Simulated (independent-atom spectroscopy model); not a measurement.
# SmSiRu: electron backscattering and penetration

Material: SmSiRu, density 7.935 g/cm³ (from a cell in the Crystallography Open Database). Monte Carlo simulation with 6000 electron tracks, free-atom Dirac elastic cross sections and the Joy-Luo stopping power; no straggling, secondaries or channelling.

Beam tilt 60° from the normal.

```
beam (keV)  backscatter coefficient  mean exit energy / beam energy  depth holding 99 % of tracks (nm)  median deposition depth (nm)  radius holding 90 % of exits (nm)
         2                     0.54                            0.74                                 35                           7.3                                 21
        20                     0.58                            0.81                               1100                           280                                610
        50                     0.59                            0.82                               4900                          1300                               2700
```

Run: 1.9 s of CPU time on 1 thread of Intel(R) Xeon(R) Processor @ 2.60GHz (shared host), peak memory 0.87 GiB.
